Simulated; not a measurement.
Pb (fcc, Cu type)

Space group Fm-3m (No. 225); a = 5.034 Å, b = 5.034 Å, c = 5.034 Å, α = 90.00°, β = 90.00°, γ = 90.00°

```json
[
 {"atom": "Pb", "site": "4a", "symmetry": "m-3m", "x": "0.0000", "y": "0.0000", "z": "0.0000"}
]
```
(The calculation used a cell of 1 atom; values per cell refer to that cell.)

Trigonal deformation path: ratio = (stretch along [111]) / (stretch normal to [111]), with the cubic cell at 1. The volume and the fractional atomic positions are held.

Method: PBE (plane waves to 420 eV, PAW, scalar-relativistic). E is the zero-smearing estimate. Meshes differ from point to point; differences under 0.01 eV/atom mean nothing. k meshes: 15×15×15, 16×16×16, 17×17×17. Pb was relaxed with its symmetry unable to fall. Spin-orbit coupling is left out, though Pb is heavy. The relaxed volume of Pb is well above the measured one; the method has no dispersion term. ΔE is measured from the cubic cell at ratio 1.

**Question.** Give the computed ΔE (eV/atom) at ratio = 0.357, 0.426, 0.563, 0.631, 0.700, 0.906, 0.974, 1.111.

**Answer.** 
| ratio | ΔE (eV/atom) |
|---|---|
| 0.357 | 0.19 |
| 0.426 | 0.21 |
| 0.563 | 0.21 |
| 0.631 | 0.19 |
| 0.700 | 0.16 |
| 0.906 | 0.02 |
| 0.974 | 0.00 |
| 1.111 | 0.03 |

(A scan under strain: stresses follow from slopes of the energy per volume, elastic moduli from its curvatures.)
